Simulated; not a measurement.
Ag (hcp (Mg type), P6_3/mmc) at seven volumes, LDA (plane waves, PAW), shape and atoms relaxed at each. One row is withheld.

| V (Å³/atom) | P (GPa) |
|---|---|
| 14.592 | 16.96 |
| 15.073 | 10.18 |
| 15.554 | 4.59 |
| 16.035 | 0.00 |
| 16.516 | -3.76 |
| 16.997 | ? |
| 17.478 | -9.32 |

Problem. Fit the shown pressures and predict the withheld one.

Solution. Third-order Birch–Murnaghan: P = (3/2)B₀(x^(7/2) − x^(5/2))[1 + (3/4)(B′ − 4)(x − 1)] with x = (V₀/V)^(2/3). Least squares on the six rows gives V₀ = 16.036 Å³/atom, B₀ = 138.0 GPa, B′ = 5.62. At V = 16.997, x = 0.9619 and P = -6.82 GPa. The run itself gave -6.83 GPa.

The workflow started from a Materials Project entry (that database holds measured and hypothetical structures alike); the Crystallography Open Database files this formula in space group No. 194, but the cells were not matched. It is not the phase usual at ambient conditions (space group No. 225). Symmetry was held in the LDA relaxation; its stability against distortions is not shown here. No spin polarisation was allowed.

Potentials: the earlier of the program's two PAW sets. The files were generated under PBE; for other functionals the program regenerates the frozen cores, and for LDA and PBEsol the local potential too.
